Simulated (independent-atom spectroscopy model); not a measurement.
**CeZr₃Mn₈: electron backscattering and penetration**

Material: CeZr₃Mn₈, density 7.826 g/cm³ (from a DFT-relaxed cell). Monte Carlo simulation with 6000 electron tracks, free-atom Dirac elastic cross sections and the Joy-Luo stopping power; no straggling, secondaries or channelling.

Beam tilt 60° from the normal.

```
beam (keV)  backscatter coefficient  mean exit energy / beam energy  depth holding 99 % of tracks (nm)  median deposition depth (nm)  radius holding 90 % of exits (nm)
         5                     0.50                            0.76                                110                            29                                 72
        25                     0.53                            0.79                               1500                           410                                950
        50                     0.54                            0.80                               5000                          1300                               3100
```

Run: 2.5 s of CPU time on 1 thread of Intel(R) Xeon(R) Processor @ 2.60GHz (shared host), peak memory 0.87 GiB.
